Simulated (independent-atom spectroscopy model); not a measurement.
X-ray reflectivity of Be / SiC

Simulated: specular X-ray reflectivity by Parratt recursion with Névot-Croce roughness and Henke factors; no beam divergence or background; θ is the grazing angle of incidence, not 2θ. Photon energy 17479.3 eV; layers from the top.

```
layer  density (g/cm³)  thickness (nm)  roughness of its top (nm)
   Be              1.7            1.95                       0.41
  SiC             3.21       substrate                       0.52
```

(θ (°), log₁₀ R): (0.100, 0.00), (0.150, -1.28), (0.200, -2.07), (0.250, -2.66), (0.300, -3.17), (0.350, -3.68), (0.400, -4.22), (0.450, -4.89), (0.500, -5.98), (0.550, -6.47), (0.600, -5.64), (0.650, -5.39), (0.700, -5.30), (0.750, -5.29), (0.800, -5.33), (0.850, -5.41), (0.900, -5.51), (0.950, -5.64), (1.000, -5.78), (1.050, -5.95), (1.100, -6.14), (1.150, -6.34), (1.200, -6.56), (1.250, -6.81), (1.300, -7.07), (1.350, -7.35), (1.400, -7.64), (1.450, -7.92), (1.500, -8.17), (1.550, -8.36), (1.600, -8.48), (1.650, -8.56), (1.700, -8.64), (1.750, -8.73), (1.800, -8.83), (1.850, -8.96)

The reflectivity stays below one half from 0.15° on. Away from its ends the grid shows 1 minimum deeper than 0.02 in log₁₀ R, and log₁₀ R is -9.0 at 1.85°.
